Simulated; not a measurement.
**Settings compared: TaGaGe**

Run with:

```bash
dft run input.yaml --threads 1 --pin off --max-ram 2560MiB --backend cpu --events-out ev --progress --plain --runs-dir out
```

input.yaml:

```yaml
crystal:
  lattice:
    - [3.270346, 0.0, 0.0]
    - [0.0, 3.270346, 0.0]
    - [0.0, 0.0, 8.245998]
  atoms:
    - { symbol: Ta, position: [0.75, 0.75, 0.73063] }
    - { symbol: Ta, position: [0.25, 0.25, 0.26937] }
    - { symbol: Ga, position: [0.25, 0.25, 0.9146] }
    - { symbol: Ga, position: [0.75, 0.75, 0.0854] }
    - { symbol: Ge, position: [0.75, 0.75, 0.4152] }
    - { symbol: Ge, position: [0.25, 0.25, 0.5848] }
  symmetry: { tolerance: 0.0003 }
kpoints:
  mp_grid: { grid: [6, 6, 3], shift: [0, 0, 0] }
magnetization:
  spin_polarized: false
scf:
  occupations: { method: fermi_dirac }
hamiltonian:
  pseudopotentials: { kind: paw }
  xc: pbe
basis:
  ecutwfc: 420
output:
  forces: true
  stress: true
  eigenvalues: true
```

Origin of the cell: a known structure type with other elements, at an estimated volume, so it need not be a known compound.

The smearing width isn't typed, so it takes its default of 0.1 eV.

Output of this run (shortened):

```
Pseudopotentials: kind: paw
Pseudopotential: Ta, paw, valence charge 13, recommended cutoff 420 eV (normal), Ta.paw
Pseudopotential: Ga, paw, valence charge 13, recommended cutoff 420 eV (normal), Ga.paw
Pseudopotential: Ge, paw, valence charge 14, recommended cutoff 420 eV (normal), Ge.paw
Functional definition: PBE
  exchange = pbe_x(kappa = kappa, mu = beta*pi^2/3)
  correlation = pbe_c(beta = beta)
Crystal: 6 atoms, lattice volume = 88.192 Å³
Basis set: ecut = 420 eV, 1739 PW (Γ), exchange–correlation on 48×48×120 points (8 copies of the dense FFT grid, shifted against one another)
Bands: 48, of which v1, the nominal top of the filled ones, is band 40 counted from 1 (39 counted from 0)
Symmetry: 16 space group operations
Space group: P4/nmm (ITA 129), of the structure as read, at distance tolerance 1.3e-3 Å
[… 7 lines left out …]
Initial density: superposition of atomic densities (neutral atoms: chi_scale 0, normalization atom), corrected by the library's trained network
Functional: x = pbe(κ = 0.804, μ = 0.219515), c = pbe(β = 0.066725)
SCF iter   1: F=—  HF=-36019.860354 eV  Δρ=7.77e-3  dr2=2.71e-1  defer=3
SCF iter   2: F=—  HF=-36019.839813 eV  Δρ=4.75e-3  dr2=1.25e-1  defer=3
SCF iter   3: F=—  HF=-36019.824137 eV  Δρ=1.33e-3  dr2=3.34e-3  defer=4
SCF iter   4: F=—  HF=-36019.823305 eV  Δρ=6.10e-4  dr2=3.63e-4  defer=4
SCF iter   5: F=—  HF=-36019.823211 eV  Δρ=1.96e-4  dr2=5.77e-5  defer=4
SCF iter   6: F=—  HF=-36019.823206 eV  Δρ=1.03e-4  dr2=6.44e-6  defer=16
SCF iter   7: F=—  HF=-36019.823200 eV  Δρ=2.85e-5  dr2=6.76e-7  defer=16
SCF iter   8: F=-36019.823200 eV  HF=-36019.823200 eV  Δρ=7.09e-6  dr2=3.68e-8
SCF 1 converged in 8 iterations: F = -36019.823200 eV  dr2 = 3.68e-8
SCF converged after 8 iterations
Free energy (F): -36019.823200 eV
Harris-Foulkes:  -36019.823200 eV  (|F-HF|=8.41e-9)
Internal energy: -36019.711369 eV  (E = F + TS)
E sigma→0 (E₀):  -36019.767285 eV
Entropy (-TS):   -0.111831 eV (-18.639 meV/atom)
Fermi energy:    16.867111 eV
--- Per-component energies (eV) ---
  E_band       = -183.337615
  E_kinetic    = 1209.122589
  E_local      = -8069.675242  (includes V_loc(G=0)·N_el)
  E_nonlocal   = 1716.624401
  E_hartree    = 3649.810156
  E_xc         = -737.766099
  E_vxc        = -668.725264  (∫ρ·V_xc dr)
  E_paw        = -24808.791073  (= ΣΔE_a)
  E_vpaw       = -1670.305058  (= ΣTr[D̂ρ^β])
  E_aug_tail   = 0.000843  (compensation charges beyond the density's cutoff)
  E_ewald      = -8979.036944
  E_smearing   = -0.111831  (= −TS)
  Σ components = -36019.823200   (vs F -36019.823200, Δ=0.00e0)
--- Forces (eV/Å), atoms counted from 1 ---
  atom   1  Ta     0.000000     0.000000     1.559642
  atom   2  Ta     0.000000     0.000000    -1.559642
  atom   3  Ga     0.000000     0.000000     0.395313
  atom   4  Ga     0.000000     0.000000    -0.395313
  atom   5  Ge     0.000000     0.000000    -0.247132
  atom   6  Ge     0.000000     0.000000     0.247132
  max |Σ_I F_I| component: 5.55e-17 eV/Å
--- Stress (GPa, compression-positive) ---
       22.224107       0.000000       0.000000
        0.000000      22.224107       0.000000
        0.000000       0.000000      32.813209
  P = ⅓ Tr σ = 25.7538 GPa (257.538 kbar)
```

The same input was run again with these changes:

1. `basis.xc_grid` default → 4; `hamiltonian.hubbard` default → { sites: [{ species: Ta, l: d, u_eff: 6.0 }], double_counting: amf }
2. `scf.occupations.method` fermi_dirac → methfessel_paxton; `scf.occupations.width` default → 0.025; `kpoints.mp_grid.shift` [0, 0, 0] → [0.5, 0.5, 0.5]; `magnetization` { spin_polarized: false } → { spin_polarized: true } (starts: ferro); typed moments: Ta1 2, Ta2 2, Ga3 3, Ga4 1, Ge5 2, Ge6 2
3. `scf.eigensolver.kind` default → davidson
4. `magnetization.spin_polarized` false → [1, 2]; `scf.max_iter` default → 50; typed moments: none

```
 run            end  SCF iterations  P (GPa)  max force component (eV/Å)  moment (μB)  ΔE(σ→0) (meV/atom)
base      converged               8    25.75                       1.560            –                   0
   1      converged              11    25.98                       1.576            –                   –
   2      converged              15    25.70                       1.520         0.00                9.08
   3      converged               9    25.75                       1.560            –                0.00
   4  input refused               0        –                           –            –                   –
```

Energies are compared only where functional, datasets, charge and starting cell are the same.

Caveats of the base run: no moments, though an odd count or open d shells may carry them; no spin-orbit coupling, though heavy elements are present; the given cell is far from equilibrium, with atoms too close or a volume far off; the k mesh is coarse if the cell is a metal.

Run 2: a starting moment was lost; typed moments were cut to what the open shells hold.

The base run took 6 s of wall time on 1 CPU thread(s) of a shared host, from the program's own first density.
